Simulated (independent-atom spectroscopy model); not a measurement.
Calculated: angle-resolved photoelectron peak ratio of a uniform film on a substrate, with effective attenuation lengths from TPP-2M inelastic mean free paths (nominal band gaps) corrected for elastic scattering by the single-scattering albedo, Dirac-Hartree-Slater cross sections, magic-angle geometry in the dipole approximation. Angles are from the surface normal. Film HfN (12.99 g/cm³) on Si (2.33 g/cm³), photon energy 5414.7 eV, peaks Hf 3d5/2 (film) and Si 1s (substrate).

Attenuation lengths: 3.76 nm for the film peak in the film, 3.60 nm for the substrate peak in the film and 6.42 nm in the substrate.

Question: The model is R = R∞·[1 − exp(−d/(L_f cos θ))]/exp(−d/(L_s cos θ)), with L_f and L_s the lengths of the film and substrate peaks in the film, and R∞ = 1.534 the ratio of the two bulk signals. How thick is the film?

```
emission angle (°)  film/substrate ratio
                 0                  2.04
                10                  2.08
                20                  2.24
                30                  2.54
                40                  3.11
                45                  3.57
                50                  4.23
                55                  5.24
```

Answer: d = 3.1 nm. At normal emission 1 − exp(−d/L_f) = 0.561 and exp(−d/L_s) = 0.423, which gives R ≈ 2.04.
